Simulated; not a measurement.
MoSe2 (2H-MoS2 type, space group P6_3/mmc)

```cif
data_Mo2Se4
_chemical_formula_sum 'Mo2 Se4'
_space_group_name_H-M_alt 'P63/mmc'
_space_group_IT_number 194
_space_group_name_Hall '-P 6c 2c'
_cell_length_a 3.30492
_cell_length_b 3.30492
_cell_length_c 13.09141
_cell_angle_alpha 90.000
_cell_angle_beta 90.000
_cell_angle_gamma 120.000
loop_
_atom_site_label
_atom_site_type_symbol
_atom_site_symmetry_multiplicity
_atom_site_Wyckoff_symbol
_atom_site_fract_x
_atom_site_fract_y
_atom_site_fract_z
_atom_site_occupancy
Mo1 Mo 2 c 0.33333 0.66667 0.25000 1
Se1 Se 4 f 0.66667 0.33333 0.12343 1
```

The relaxed cell is deformed in two ways at once: its volume V is scaled, and at that volume it is stretched along z (the c axis of the conventional cell) so that c/a changes. Fractional atomic positions are held.

Computed with r2SCAN+rVV10 (plane waves to 500 eV, PAW, scalar-relativistic). k mesh 11×11×3 (Γ-centred), Fermi-Dirac smearing 0.05 eV. Compression counts positive. As the atoms are clamped, bonds stretch with the cell, which overstates energies and stresses. MoSe2 is run without spin polarisation. MoSe2 was relaxed with its symmetry unable to fall. The PAW data are the program's earlier set.

Changes of σzz (GPa) from the point V/V₀ = 1.000, (c/a)/(c/a)₀ = 1.000 when one coordinate moves alone (two changes are said to add if the coupling is within 5 % of the smaller one, nearly so within 20 %):

```json
[
 {"point": "V/V₀ = 1.000, (c/a)/(c/a)₀ = 0.920", "change": "9.79"},
 {"point": "V/V₀ = 1.000, (c/a)/(c/a)₀ = 0.947", "change": "6.44"},
 {"point": "V/V₀ = 1.000, (c/a)/(c/a)₀ = 0.973", "change": "3.17"},
 {"point": "V/V₀ = 0.960, (c/a)/(c/a)₀ = 1.000", "change": "6.45"},
 {"point": "V/V₀ = 0.973, (c/a)/(c/a)₀ = 1.000", "change": "4.14"},
 {"point": "V/V₀ = 0.987, (c/a)/(c/a)₀ = 1.000", "change": "2.00"},
 {"point": "V/V₀ = 1.013, (c/a)/(c/a)₀ = 1.000", "change": "-1.86"},
 {"point": "V/V₀ = 1.027, (c/a)/(c/a)₀ = 1.000", "change": "-3.59"},
 {"point": "V/V₀ = 1.040, (c/a)/(c/a)₀ = 1.000", "change": "-5.20"},
 {"point": "V/V₀ = 1.000, (c/a)/(c/a)₀ = 1.027", "change": "-3.08"},
 {"point": "V/V₀ = 1.000, (c/a)/(c/a)₀ = 1.053", "change": "-6.07"},
 {"point": "V/V₀ = 1.000, (c/a)/(c/a)₀ = 1.080", "change": "-8.98"}
]
```

**Question.** What is the change at V/V₀ = 1.013, (c/a)/(c/a)₀ = 1.080, where both move, and how far is it from the sum?

**Answer.** The sum of the single changes is -1.86 + (-8.98) = -10.84; the calculation gives -10.63, so the coupling contributes 0.21 (under 20 % of the smaller single change, nearly additive).

**Question.** What is the change at V/V₀ = 0.960, (c/a)/(c/a)₀ = 1.053, where both move, and how far is it from the sum?

**Answer.** The sum of the single changes is 6.45 + (-6.07) = 0.38; the calculation gives -0.06, so the coupling contributes -0.44 (under 20 % of the smaller single change, nearly additive).

**Question.** Do the two effects add at V/V₀ = 0.973, (c/a)/(c/a)₀ = 0.973? Give the computed change.

**Answer.** The sum of the single changes is 4.14 + (3.17) = 7.31; the calculation gives 7.46, so they add (within 5 % of the smaller single change).

(Under strain, the slope of the energy per volume gives the stress and its curvature an elastic modulus.)
